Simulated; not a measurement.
TaC:
```
CELL_PARAMETERS angstrom
      0.00000     2.21975     2.21975
      2.21975     0.00000     2.21975
      2.21975     2.21975     0.00000
ATOMIC_POSITIONS crystal
  Ta 0.00000 0.00000 0.00000
  C  0.50000 0.50000 0.50000
```

Relaxed with PBEsol. Special points in fractions of this cell's reciprocal vectors: Γ (0.000, 0.000, 0.000); X (0.500, 0.000, 0.500); U (0.625, 0.250, 0.625); K (0.375, 0.375, 0.750); L (0.500, 0.500, 0.500); W (0.500, 0.250, 0.750).

Q: List the band energies nearest the Fermi level at these points for plane-wave PAW PBEsol with spin–orbit coupling.

A: In eV from the Fermi level; about four levels below and three above (degenerate sets whole), none deeper than 8.9 eV; points with the same levels are listed once.

```json
[
 {"k": "Γ", "below": "-0.38 -0.38 -0.38 -0.38", "above": "0.76 0.76 0.76 0.76"},
 {"k": "X", "below": "-1.90 -1.90 -1.47 -1.47", "above": "2.69 2.69 4.00 4.00"},
 {"k": "U", "below": "-3.78 -3.78 -0.59 -0.59", "above": "3.21 3.21 4.11 4.11"},
 {"k": "L", "below": "-5.57 -5.57 -5.44 -5.44", "above": "2.77 2.77 2.80 2.80"},
 {"k": "W", "below": "-5.31 -5.31 -4.71 -4.71", "above": "1.65 1.65 1.67 1.67"}
]
```

Space group Fm-3m (rock salt). The cell was relaxed with PBEsol under the symmetry of its start. The run is not spin-polarised.

Potentials: the earlier of the program's two PAW sets. The files were generated under PBE; for other functionals the program regenerates the frozen cores, and for LDA and PBEsol the local potential too.
